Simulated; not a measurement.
Input:

Input:
```yaml
crystal:
  lattice:
    - [4.7306564564, 0.0, 0.0]
    - [-2.3653282282, 4.0968686678, 0.0]
    - [0.0, 0.0, 5.6174052712]
  atoms:
    - { symbol: Ti, position: [0.6666666667, 0.3333333333, 0.25] }
    - { symbol: Ti, position: [0.3333333333, 0.6666666667, 0.75] }
    - { symbol: Ti, position: [0.0, 0.0, 0.0] }
    - { symbol: Ti, position: [0.0, 0.0, 0.5] }
    - { symbol: Sn, position: [0.6666666667, 0.3333333333, 0.75] }
    - { symbol: Sn, position: [0.3333333333, 0.6666666667, 0.25] }
kpoints:
  mp_grid: { grid: [10, 10, 7] }
hamiltonian:
  xc: r2scan
  pseudopotentials: { kind: paw }
scf:
  occupations: { method: gaussian, width: 0.1 }
relax:
  f_tol: 0.01
  max_steps: 60
  cell: { stress_tol: 0.015 }
output: { eigenvalues: true }
```

Output (shortened):

```
Pseudopotential: Ti, paw, valence charge 12
Pseudopotential: Sn, paw, valence charge 14
Functional definition: r2SCAN
Crystal: 6 atoms, lattice volume = 108.870 Å³
Basis set: ecut = 500 eV, 2739 PW (Γ), exchange–correlation on 144×144×180 points (64 copies of the dense FFT grid, shifted against one another)
Bands: 46, of which v1, the nominal top of the filled ones, is band 38 counted from 1 (37 counted from 0)
Symmetry: 24 space group operations
Space group: P63/mmc (ITA 194), of the structure as read, at distance tolerance 4.8e-5 Å
k-points: 56 of 700
SCF iter   1: F=—  HF=-22096.946383 eV  |F-HF|=—  |Δ(HF+E_count)|=         —  Δρ=1.43e-2  dr2=2.50e-1  dr2_τ=5.59e-2  ethr=1.77e-3  ⟨swp⟩=6.3  Hψ=10281  notcnv=0
preconditioner: auto → Kerker (q_TF=auto, 2.570 Å⁻¹)
SCF iter   2: F=—  HF=-22097.040479 eV  |F-HF|=—  |Δ(HF+E_count)|=   9.41e-2  Δρ=4.75e-3  dr2=2.25e-2  dr2_τ=2.70e-3  ethr=3.29e-4  ⟨swp⟩=2.7  Hψ=5411  notcnv=0  defer=107
SCF iter   3: F=—  HF=-22097.043528 eV  |F-HF|=—  |Δ(HF+E_count)|=   3.05e-3  Δρ=3.48e-3  dr2=1.83e-2  dr2_τ=9.86e-4  ethr=2.96e-5  ⟨swp⟩=2.0  Hψ=3361  notcnv=0  defer=107
SCF iter   4: F=—  HF=-22097.044531 eV  |F-HF|=—  |Δ(HF+E_count)|=   1.00e-3  Δρ=2.65e-3  dr2=1.01e-2  dr2_τ=6.30e-4  ethr=2.41e-5  ⟨swp⟩=2.0  Hψ=3231  notcnv=0  defer=107
SCF iter   5: F=—  HF=-22097.044940 eV  |F-HF|=—  |Δ(HF+E_count)|=   4.09e-4  Δρ=7.03e-4  dr2=4.91e-4  dr2_τ=1.16e-5  ethr=1.32e-5  ⟨swp⟩=2.0  Hψ=2732  notcnv=0  defer=107
SCF iter   6: F=—  HF=-22097.045085 eV  |F-HF|=—  |Δ(HF+E_count)|=   1.45e-4  Δρ=1.03e-4  dr2=1.05e-5  dr2_τ=2.75e-7  ethr=6.46e-7  ⟨swp⟩=2.0  Hψ=2995  notcnv=0  defer=107
SCF iter   7: F=—  HF=-22097.045087 eV  |F-HF|=—  |Δ(HF+E_count)|=   2.28e-6  Δρ=2.38e-5  dr2=8.31e-7  dr2_τ=2.68e-8  ethr=1.38e-8  ⟨swp⟩=2.0  Hψ=3933  notcnv=0  defer=107
SCF iter   8: F=-22097.045087 eV  HF=-22097.045087 eV  |F-HF|=3.63e-8  |Δ(HF+E_count)|=   1.81e-7  Δρ=7.09e-6  dr2=8.11e-8  dr2_τ=1.70e-9  ethr=1.32e-10  ⟨swp⟩=9.4  Hψ=11542  notcnv=0
SCF 1 converged in 8 iterations: F = -22097.045087 eV  dr2 = 8.11e-8
relax step   1: F+E_penalty+E_count = -22097.04508721 eV  Δ(F+E_penalty+E_count) = +0.000e0 eV  max|allowed force component| = 2.313e-17 eV/Å  Δτ_max = 0.0000 Å  P = +0.025 GPa  Ω = 108.870 Å³  (8 SCF iters, dr2 threshold 1.00e-7 eV, accepted)
Crystal: 6 atoms, lattice volume = 108.924 Å³
iter 1 solved again at ethr=7.91e-8 eV; its pass at ethr=3.10e-3 eV (dr2=6.01e-5 eV) is discarded
SCF iter   1: F=—  HF=-22097.044982 eV  |F-HF|=—  |Δ(HF+E_count)|=         —  Δρ=2.22e-4  dr2=6.95e-5  dr2_τ=8.20e-5  ethr=7.91e-8  ⟨swp⟩=2.3  Hψ=12178  notcnv=0
preconditioner: auto → Kerker (q_TF=auto, 2.569 Å⁻¹)
SCF iter   2: F=—  HF=-22097.045083 eV  |F-HF|=—  |Δ(HF+E_count)|=   1.01e-4  Δρ=2.00e-4  dr2=7.17e-5  dr2_τ=4.09e-6  ethr=7.91e-8  ⟨swp⟩=2.0  Hψ=4488  notcnv=0
SCF iter   3: F=—  HF=-22097.045080 eV  |F-HF|=—  |Δ(HF+E_count)|=   3.18e-6  Δρ=8.96e-5  dr2=1.22e-5  dr2_τ=6.36e-7  ethr=7.91e-8  ⟨swp⟩=2.0  Hψ=2916  notcnv=0
SCF iter   4: F=—  HF=-22097.045070 eV  |F-HF|=—  |Δ(HF+E_count)|=   9.83e-6  Δρ=4.89e-5  dr2=3.61e-6  dr2_τ=3.75e-8  ethr=1.60e-8  ⟨swp⟩=1.0  Hψ=2577  notcnv=0
SCF iter   5: F=—  HF=-22097.045070 eV  |F-HF|=—  |Δ(HF+E_count)|=   3.58e-8  Δρ=1.18e-5  dr2=2.41e-7  dr2_τ=2.82e-9  ethr=4.75e-9  ⟨swp⟩=1.9  Hψ=2715  notcnv=0
SCF iter   6: F=-22097.045070 eV  HF=-22097.045070 eV  |F-HF|=2.82e-9  |Δ(HF+E_count)|=   5.78e-9  Δρ=2.83e-6  dr2=1.07e-8  dr2_τ=2.90e-10  ethr=7.25e-11  ⟨swp⟩=3.3  Hψ=8678  notcnv=0
SCF 2 converged in 6 iterations: F = -22097.045070 eV  dr2 = 1.07e-8
relax step   2: F+E_penalty+E_count = -22097.04507016 eV  Δ(F+E_penalty+E_count) = +1.705e-5 eV  max|allowed force component| = 4.703e-17 eV/Å  Δτ_max = 0.0000 Å  P = -0.028 GPa  Ω = 108.924 Å³  energy of the carried Pulay correction = -2.390e-5 eV  (6 SCF …
Crystal: 6 atoms, lattice volume = 108.896 Å³
iter 1 solved again at ethr=1.58e-8 eV; its pass at ethr=3.10e-3 eV (dr2=1.20e-5 eV) is discarded
SCF iter   1: F=—  HF=-22097.045091 eV  |F-HF|=—  |Δ(HF+E_count)|=         —  Δρ=1.01e-4  dr2=1.42e-5  dr2_τ=1.85e-5  ethr=1.58e-8  ⟨swp⟩=2.3  Hψ=12170  notcnv=0
preconditioner: auto → Kerker (q_TF=auto, 2.570 Å⁻¹)
SCF iter   2: F=—  HF=-22097.045113 eV  |F-HF|=—  |Δ(HF+E_count)|=   2.16e-5  Δρ=9.05e-5  dr2=1.48e-5  dr2_τ=8.35e-7  ethr=1.58e-8  ⟨swp⟩=2.0  Hψ=4489  notcnv=0
SCF iter   3: F=—  HF=-22097.045112 eV  |F-HF|=—  |Δ(HF+E_count)|=   7.21e-7  Δρ=4.08e-5  dr2=2.49e-6  dr2_τ=1.33e-7  ethr=1.58e-8  ⟨swp⟩=2.0  Hψ=2925  notcnv=0
SCF iter   4: F=—  HF=-22097.045112 eV  |F-HF|=—  |Δ(HF+E_count)|=   1.28e-8  Δρ=2.20e-5  dr2=7.15e-7  dr2_τ=7.62e-9  ethr=3.28e-9  ⟨swp⟩=1.0  Hψ=2578  notcnv=0
SCF iter   5: F=-22097.045112 eV  HF=-22097.045112 eV  |F-HF|=2.01e-8  |Δ(HF+E_count)|=   8.64e-9  Δρ=5.20e-6  dr2=4.55e-8  dr2_τ=5.75e-10  ethr=6.13e-11  ⟨swp⟩=4.0  Hψ=9011  notcnv=0
SCF 3 converged in 5 iterations: F = -22097.045112 eV  dr2 = 4.55e-8
relax step   3: F+E_penalty+E_count = -22097.04511203 eV  Δ(F+E_penalty+E_count) = -4.187e-5 eV  max|allowed force component| = 5.089e-17 eV/Å  Δτ_max = 0.0000 Å  P = +0.000 GPa  Ω = 108.896 Å³  energy of the carried Pulay correction = -1.130e-5 eV  (5 SCF …
Crystal: 6 atoms, lattice volume = 108.896 Å³
iter 1 solved again at ethr=3.30e-7 eV; its pass at ethr=3.10e-3 eV (dr2=2.51e-4 eV) is discarded
SCF iter   1: F=—  HF=-22097.045120 eV  |F-HF|=—  |Δ(HF+E_count)|=         —  Δρ=5.20e-6  dr2=4.18e-8  dr2_τ=3.41e-9  ethr=3.30e-7  ⟨swp⟩=3.3  Hψ=16437  notcnv=0
preconditioner: auto → Kerker (q_TF=auto, 2.570 Å⁻¹)
SCF iter   2: F=—  HF=-22097.045116 eV  |F-HF|=—  |Δ(HF+E_count)|=   3.38e-6  Δρ=4.26e-6  dr2=2.78e-8  dr2_τ=1.67e-9  ethr=5.51e-11  ⟨swp⟩=3.1  Hψ=4452  notcnv=0
SCF iter   3: F=—  HF=-22097.045116 eV  |F-HF|=—  |Δ(HF+E_count)|=  8.80e-10  Δρ=3.45e-6  dr2=2.16e-8  dr2_τ=8.77e-10  ethr=3.66e-11  ⟨swp⟩=2.0  Hψ=2980  notcnv=0
SCF iter   4: F=—  HF=-22097.045116 eV  |F-HF|=—  |Δ(HF+E_count)|=  1.35e-10  Δρ=7.06e-7  dr2=6.44e-10  dr2_τ=6.88e-11  ethr=2.84e-11  ⟨swp⟩=2.0  Hψ=2946  notcnv=0
SCF iter   5: F=—  HF=-22097.045116 eV  |F-HF|=—  |Δ(HF+E_count)|=  3.64e-12  Δρ=2.85e-7  dr2=5.04e-11  dr2_τ=5.96e-12  ethr=1.00e-12  ⟨swp⟩=2.0  Hψ=2981  notcnv=0
SCF iter   6: F=-22097.045116 eV  HF=-22097.045116 eV  |F-HF|=3.64e-12  |Δ(HF+E_count)|=  1.46e-11  Δρ=5.61e-8  dr2=2.46e-12  dr2_τ=3.90e-13  ethr=1.00e-12  ⟨swp⟩=5.5  Hψ=11090  notcnv=0
SCF 4 converged in 6 iterations: F = -22097.045116 eV  dr2 = 2.46e-12
relax step   4: F+E_penalty+E_count = -22097.04511638 eV  Δ(F+E_penalty+E_count) = -4.347e-6 eV  max|allowed force component| = 4.086e-17 eV/Å  Δτ_max = 0.0000 Å  P = +0.001 GPa  Ω = 108.896 Å³  stress off target by 8.32e-4 GPa  SCF on the basis re-selected …
basis re-selected at this cell: Δ(F+E_penalty+E_count) = -4.347e-6 eV, ΔP = +0.000 GPa vs the last step
the relaxation is at rest under the 24 symmetry operations that the run kept from its start: a minimum is not shown …
SCF converged after 6 iterations
Free energy (F): -22097.045116 eV
Harris-Foulkes:  -22097.045116 eV  (|F-HF|=3.64e-12)
Internal energy: -22097.037569 eV  (E = F + TS)
E sigma→0 (E₀):  -22097.041343 eV
Entropy (-TS):   -0.007547 eV (-1.258 meV/atom)
Fermi energy:    14.408891 eV
--- Per-component energies (eV) ---
  E_band       = -723.213539
  E_kinetic    = 1471.439047
  E_local      = -4461.798525  (includes V_loc(G=0)·N_el)
  E_nonlocal   = -30.837057
  E_hartree    = 2226.562005
  E_xc         = -1122.998197
  E_vxc        = -744.074324  (∫ρ·V_xc dr)
  E_paw        = -12553.685295  (= ΣΔE_a)
  E_vpaw       = -1461.229825  (= ΣTr[D̂ρ^β])
  E_aug_tail   = 0.000369  (compensation charges beyond the density's cutoff)
  E_vtau       = 50.162705  (kinetic-family band-sum trace: ∫τ·v_τ [+ j·A + Jᵃ·Aᵃ] dr)
  E_ewald      = -7626.176727
  E_core_change = 0.456811  (= ΣΔE_core)
  E_smearing   = -0.007547  (= −TS)
  E_closure    =  0.000000  (closes the sum)
  Σ components = -22097.045116   (vs F -22097.045116, Δ=0.00e0)
  [band-id]    e_kinetic+e_local+e_nonlocal+2·e_hartree+e_vxc+e_vpaw+e_augmentation_tail+e_vtau = -723.213600   (vs E_band -723.213539, Δ=-6.14e-5)
--- Forces (eV/Å), atoms counted from 1 ---
  atom   1  Ti     0.00000000     0.00000000     0.00000000
  atom   2  Ti     0.00000000     0.00000000     0.00000000
  atom   3  Ti     0.00000000     0.00000000     0.00000000
  atom   4  Ti     0.00000000     0.00000000     0.00000000
  atom   5  Sn     0.00000000     0.00000000     0.00000000
  atom   6  Sn     0.00000000     0.00000000     0.00000000
  max |Σ_I F_I| component: 4.63e-18 eV/Å
--- Stress (GPa, compression-positive) ---
        0.000832       0.000000       0.000000
        0.000000       0.000832       0.000000
        0.000000       0.000000       0.000139
  P = ⅓ Tr σ = 0.0006 GPa (0.006 kbar)
--- Band table (eV; the first three rows and the last of 56) ---
  k-point 0: bands = ["-44.9788", "-44.9697", "-44.7920", "-44.7368", "-20.3453", "-20.3188", "-20.2180", "-20.2180", "-20.2028", "-20.1607", "-20.1607", "-19.9746", "-19.9746", "-19.9647", "-19.9647", "-19.7078", "-7.5351", "-7.5327", "-7.4816", "-7.4816", …
  k-point 1: bands = ["-44.9782", "-44.9700", "-44.7894", "-44.7396", "-20.3451", "-20.3210", "-20.2151", "-20.2151", "-20.1786", "-20.1636", "-20.1636", "-19.9742", "-19.9742", "-19.9652", "-19.9652", "-19.7329", "-7.5317", "-7.5295", "-7.4798", "-7.4798", …
  k-point 2: bands = ["-44.9768", "-44.9711", "-44.7819", "-44.7475", "-20.3435", "-20.3267", "-20.2072", "-20.2072", "-20.1715", "-20.1715", "-20.1110", "-19.9729", "-19.9729", "-19.9667", "-19.9667", "-19.8028", "-7.5241", "-7.5225", "-7.4749", "-7.4749", …
  k-point 55: bands = ["-44.9709", "-44.9708", "-44.7745", "-44.7608", "-20.3585", "-20.3564", "-20.2038", "-20.1984", "-20.1932", "-20.1748", "-20.0058", "-20.0033", "-19.9719", "-19.9414", "-19.9397", "-19.8872", "-7.5116", "-7.5114", "-7.4664", "-7.4641", …
--- Relaxed structure (3 steps of the walk, 3 accepted, 1 SCFs on fresh bases) ---
  F+E_penalty+E_count = -22097.04511638 eV   max|allowed force component| = 4.086e-17 eV/Å   (the final SCF, on the basis selected at the relaxed cell)
  cell:  # Å, volume = 108.8955 Å³
    - [4.72972794961983, 0.0, 0.0]
    - [-2.364863974809915, 4.096064557360058, 0.0]
    - [0.0, 0.0, 5.620915159735164]
  atoms:
    - { symbol: Ti, position: [0.6666666666666666, 0.3333333333333333, 0.25] }
    - { symbol: Ti, position: [0.3333333333333333, 0.6666666666666666, 0.7500000000000001] }
    - { symbol: Ti, position: [0.0, 0.0, 0.0] }
    - { symbol: Ti, position: [0.0, 0.0, 0.5] }
    - { symbol: Sn, position: [0.6666666666666666, 0.3333333333333333, 0.7500000000000001] }
    - { symbol: Sn, position: [0.3333333333333333, 0.6666666666666666, 0.25] }
```

Cost: about 2.4 core-minutes (a rough figure) on shared cores.

Space group P6_3/mmc. The workflow started from a Materials Project entry (that database holds measured and hypothetical structures alike); the Crystallography Open Database files this formula in space group No. 194, but the cells were not matched. Whether it is the stable phase at ambient conditions was not checked. Symmetry was held in the r²SCAN relaxation; its stability against distortions is not shown here. No spin polarisation was allowed. Scalar-relativistic: spin–orbit coupling is off unless named, which matters more the heavier the elements.

Potentials: the later of the program's two PAW sets.

The program is a plane-wave DFT code.
